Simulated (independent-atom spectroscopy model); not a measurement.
CrCl₃: photoelectron survey

Material: CrCl₃, density 2.834 g/cm³ (from a DFT-relaxed cell). Simulated without chemical shifts from Dirac-Slater cross sections, dipole angular factors and TPP-2M paths; analyser transmission is flat. The TPP-2M gap parameter is set to 0, which shortens the paths if the solid is an insulator. Listed are full shells bound by more than 14 eV, with kinetic energy above 150 eV and area above 1 % of the strongest (a doublet is listed only if both partners pass the cuts on binding and kinetic energy, and then whole if its stronger partner passes 1 %); Auger lines and the 2s levels of N, O and F are left out, and shallow levels are bands in real solids.

Conditions: photon energy 1486.7 eV, 45° between source and analyser.

| binding energy (eV) | assignment | relative intensity |
| --- | --- | --- |
| 18.0 | Cl 3s | 9.6 |
| 42.2 | Cr 3p | 22.0 |
| 74.1 | Cr 3s | 10.1 |
| 200.0 | Cl 2p3/2 | 80.0 |
| 202.0 | Cl 2p1/2 | 41.0 |
| 270.0 | Cl 2s | 77.1 |
| 574.1 | Cr 2p3/2 | 100.0 |
| 583.8 | Cr 2p1/2 | 51.5 |
| 696.0 | Cr 2s | 43.1 |

Q: How do the shares of the listed intensity compare with the atomic fractions?

A: Cr: 52.2 % of the intensity, 25.0 % of the atoms; Cl: 47.8 % of the intensity, 75.0 % of the atoms. Subshell cross sections and mean free paths differ from peak to peak.
